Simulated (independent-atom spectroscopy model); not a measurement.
Calculated core-loss signals from Born partial cross sections, each subshell integrated from its own tabulated edge; fine structure, white lines and giant resonances are missing. Listed are K, p, d and f edges from 35 to 3200 eV; where a pair is split by more than 0.35 of the window only the lower edge is given, and overlap of windows is ignored. Conditions: 80 keV beam, collection semi-angle 10 mrad, window 100 eV.

Question: Every element of the compound shows at least one peak. Which elements are present, and in what ratio?

```
edge (eV)  relative intensity
      202               100.0
      361                 9.6
      532                 9.0
     2371               0.070
```

In this model the signal per atom, relative to the largest, is 1.00 for the peak at 202, 0.0360 for the peak at 532.

Answer: Nb₂O₅. Assignments: 202 Nb M4,5, 361 Nb M2,3, 532 O K, 2371 Nb L3. Intensity over signal per atom gives Nb 100.0/1.00 ≈ 100, O 9.0/0.0360 ≈ 250, in the ratio 2 : 5.
